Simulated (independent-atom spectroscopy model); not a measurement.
Electron backscattering and penetration of Fe₃PH₆PbSO₁₄

Material: Fe₃PH₆PbSO₁₄, density 4.126 g/cm³ (from a DFT-relaxed cell). Monte Carlo simulation with 6000 electron tracks, free-atom Dirac elastic cross sections and the Joy-Luo stopping power; no straggling, secondaries or channelling.

Beam tilt 60° from the normal.

```
beam (keV)  backscatter coefficient  mean exit energy / beam energy  depth holding 99 % of tracks (nm)  median deposition depth (nm)  radius holding 90 % of exits (nm)
         5                     0.44                            0.73                                200                            49                                140
        10                     0.46                            0.75                                610                           160                                410
        50                     0.49                            0.78                               9100                          2400                               5600
```

Run: 1.5 s of CPU time on 1 thread of Intel(R) Xeon(R) Processor @ 2.60GHz (shared host), peak memory 0.87 GiB.
